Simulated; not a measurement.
Formation energies at 0 K from PBEsol in a plane-wave PAW code, against the elements in the same set-up, with no fitted corrections:

```tsv
phase	ΔH_f (eV/atom)
Al4C3, R-3m (Al on 6c, Al on 6c, C on 6c, C on 3a)	-0.093
Sc2Al, P6_3/mmc (Sc on 2a, Sc on 2d, Al on 2c)	-0.353
ScC, rock salt	-0.193
Sc2C, P-3m1 (Sc on 2d, C on 1b)	-0.461
Sc3Al, Cu3Au type	-0.260
ScAl, CsCl type	-0.466
ScAl3C3, P6_3/mmc (Pearson symbol hP14)	-0.371
ScAl2, cubic Laves (MgCu2 type)	-0.489
ScAl3, Cu3Au type	-0.471
Sc2AlC, P6_3/mmc (Sc on 4f, Al on 2d, C on 2a)	-0.463
```

Q: Is Sc2AlC, P6_3/mmc (Sc on 4f, Al on 2d, C on 2a) stable against these phases and the elements?

A: The lowest competing mixture is 0.58 Sc2C + 0.29 ScAl2 + 0.13 ScAl3C3 (fractions of atoms) at -0.457 eV/atom, so it lies 6 meV/atom below it and is stable within this set. The full set behind this holds at least three quarters of the ordered compounds of these elements in the selection from the Crystallography Open Database that was checked; others could change the result.

Standing as an ambient phase not checked: Sc2AlC, P6_3/mmc (Sc on 4f, Al on 2d, C on 2a); Al4C3, R-3m (Al on 6c, Al on 6c, C on 6c, C on 3a); Sc2Al, P6_3/mmc (Sc on 2a, Sc on 2d, Al on 2c); ScC, rock salt; Sc2C, P-3m1 (Sc on 2d, C on 1b); Sc3Al, Cu3Au type; ScAl, CsCl type; ScAl3C3, P6_3/mmc (Pearson symbol hP14); ScAl2, cubic Laves (MgCu2 type). For Sc2C one shear constant came out slightly negative (about -2 GPa). Such values in metals are sensitive to the k-mesh, so its stability against shear is open; a distorted form lower in energy would narrow or undo the 6 meV/atom margin. All cells were relaxed under the symmetry of their starts (and spin orders); stability against distortions was not tested throughout. Rows with no word on spin ran without spin polarisation.

Potentials: the later of the program's two PAW sets.

Formation energies count from the lowest solids of the elements computed at the same level, not from gases.
